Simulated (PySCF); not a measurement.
A molecule has these computed properties:

```
Item                                                                                            Result
------------------------------------------------------------------------------------------  ----------
highest occupied level (PBE/def2-TZVP, PySCF; gas phase, geometry r2SCAN-D4/def2-SVP)         -5.94 eV
highest occupied level (PBE0/def2-TZVP, PySCF; gas phase, geometry r2SCAN-D4/def2-SVP)        -7.13 eV
orbital gap (PBE0/def2-TZVP, PySCF; gas phase, geometry r2SCAN-D4/def2-SVP)                    6.67 eV
mean static polarisability (PBE0/def2-TZVP, PySCF; gas phase, geometry r2SCAN-D4/def2-SVP)  78.9 bohr³
orbital gap (PBE/def2-TZVP, PySCF; gas phase, geometry r2SCAN-D4/def2-SVP)                     4.50 eV
mean static polarisability (PBE/def2-TZVP, PySCF; gas phase, geometry r2SCAN-D4/def2-SVP)   81.2 bohr³
dipole moment (PBE0/def2-TZVP, PySCF; gas phase, geometry r2SCAN-D4/def2-SVP)                   2.57 D
dipole moment (PBE/def2-TZVP, PySCF; gas phase, geometry r2SCAN-D4/def2-SVP)                    2.49 D
```

Question: Which substance is it?
A) C2H6ClFSi (SMILES F[C@@H](Cl)C[SiH3])
B) CH5ClO2Si (SMILES CO[SiH](O)Cl)
C) H2ClF2InS (SMILES S.[F][In]([F])[Cl])
D) C5H7Cl (SMILES CC(C)=C=CCl)

Answer: D, C5H7Cl (SMILES CC(C)=C=CCl). The others differ: C2H6ClFSi (SMILES F[C@@H](Cl)C[SiH3]) has orbital gap 6.57 eV (PBE/def2-TZVP, PySCF; gas phase, geometry B3LYP-D3(BJ)/def2-SVP) and highest occupied level -7.32 eV (PBE/def2-TZVP, PySCF; gas phase, geometry B3LYP-D3(BJ)/def2-SVP); CH5ClO2Si (SMILES CO[SiH](O)Cl) has orbital gap 6.82 eV (PBE/def2-TZVP, PySCF; gas phase, geometry B3LYP-D3(BJ)/def2-SVP) and highest occupied level -7.08 eV (PBE/def2-TZVP, PySCF; gas phase, geometry B3LYP-D3(BJ)/def2-SVP); H2ClF2InS (SMILES S.[F][In]([F])[Cl]) has highest occupied level -7.86 eV (PBE/def2-TZVP, PySCF; gas phase, geometry PBE-D3(BJ)/def2-SVP) and dipole moment 3.14 D (PBE/def2-TZVP, PySCF; gas phase, geometry PBE-D3(BJ)/def2-SVP).
